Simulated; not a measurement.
Given:

NdS₂:
```cif
data_Nd2S4
_chemical_formula_sum 'S4 Nd2'
_space_group_name_H-M_alt 'P 1'
_space_group_IT_number 1
_cell_length_a 5.64928
_cell_length_b 5.64928
_cell_length_c 5.64928
_cell_angle_alpha 60.000
_cell_angle_beta 60.000
_cell_angle_gamma 60.000
loop_
_space_group_symop_operation_xyz
  'x, y, z'
loop_
_atom_site_label
_atom_site_type_symbol
_atom_site_fract_x
_atom_site_fract_y
_atom_site_fract_z
_atom_site_occupancy
S1 S 0.12500 0.12500 0.12500 1
S2 S 0.62500 0.12500 0.12500 1
S3 S 0.12500 0.12500 0.62500 1
S4 S 0.12500 0.62500 0.12500 1
Nd1 Nd 0.50000 0.50000 0.50000 1
Nd2 Nd 0.75000 0.75000 0.75000 1
```
Starting moments (μB, in the order of the atoms S S S S Nd Nd): -0.1 -0.1 -0.1 -0.1 4.0 4.0.

This is the r²SCAN-relaxed structure.

Task: All from DFT-r²SCAN with PAW potentials, unless another level is named. Estimate the electronic character.

Result: metallic (no gap).

Task: What about the density of states at the Fermi level?

Result: 0.74 states/eV per atom (mean over ±0.08 eV).

Space group Fd-3m (cubic Laves (MgCu2 type)). The workflow started from an entry of the Crystallography Open Database (COD), which files this formula under 2 space groups. This cell is a doubtful model of real NdS₂: rare-earth disulfides hold S₂²⁻ pairs beside S²⁻ ions and are semiconducting, while here the sulfur atoms form a network of corner-sharing tetrahedra without such pairs. The metallic result speaks for this cell only. The cell keeps a stress of up to 0.3 GPa. The r²SCAN relaxation kept the symmetry of its start; whether a distortion lowers the energy is not shown. Spin order of the final state: ferromagnetic, the only order run, not a proven ground state. The 4f shell is in the valence, and the state reached may lie above the lowest one. Other orbital occupations within this spin state were not tried. No Hubbard U is applied. This Laves cell may be a true metal, but semilocal functionals without U, or a wrong spin order, can also close a gap. Spin–orbit coupling is left out wherever it is not named.

Potentials: the later of the program's two PAW sets.
